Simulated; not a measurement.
**What DFT gives for LiPH2O2**

```
Li P H O
1.0
    -0.28440    5.38751    0.01017
     4.85542   -2.94426    0.02265
     2.02873   -0.12168   -6.32794
Li P H O
2 2 4 4
Direct
  0.23694 0.99077 0.01586
  0.77905 0.00225 0.99611
  0.80385 0.61008 0.72718
  0.16382 0.37518 0.27713
  0.66558 0.72097 0.56633
  0.94838 0.26900 0.41012
  0.35451 0.31462 0.42140
  0.02801 0.69009 0.58215
  0.91385 0.83051 0.86755
  0.08043 0.15401 0.13137
  0.63557 0.28852 0.86099
  0.38727 0.74168 0.14244
```

The numbers come from plane-wave PAW DFT: r2SCAN, no spin polarisation, 500 eV, 4×4×3 (shifted by 0, 0.5, 0 steps) k points, fermi-dirac occupations (width 0.0193 eV). Nothing was relaxed.

**Electronic structure.** The gap on the k mesh is 5.18 eV; the mesh may miss the band edges, so the true gap of this level can be smaller.
**Forces.** The largest is on P4: 12.47 eV/Å, components (1.16, 9.09, 8.46). It makes 176° with the line to a nearest neighbour, H6 at 1.22 Å, pointing away from it.
**Band edges.** Within 0.7 eV of the edges, the states project mainly on O p (84 %) below the gap and on P p (33 %) and O p (17 %) above it.
**Charges.** Bader charges in e: Li +0.90, P +3.18 to +3.33, H -0.66 to -0.45, O -1.56 to -1.46. In the mean P gives up most and O takes most.
**Formation energy.** -1.27 eV an atom against the elements' usual phases (free molecules for gases, crystals otherwise, with no correction for O₂ or N₂), so it is bound against them; other compounds may still compete. Relaxing would lower it.
**Stress.** The pressure is -4.4 GPa (compression positive), so with the atoms held at these fractions the cell would first shrink; the forces are large, so a full relaxation may end otherwise. The principal stresses -13.9, -6.5, 7.3 GPa differ, so its shape would change too.

Origin: a known structure type with other elements, at an estimated volume, so it need not be a known compound. Caveats: an odd or shifted mesh can miss the band edges, so this level's true gap may be smaller; atoms or cell far from equilibrium.

The run behind this (12 atoms in its input) took 3 min of wall time on one thread (processor not recorded). The program was a development build.
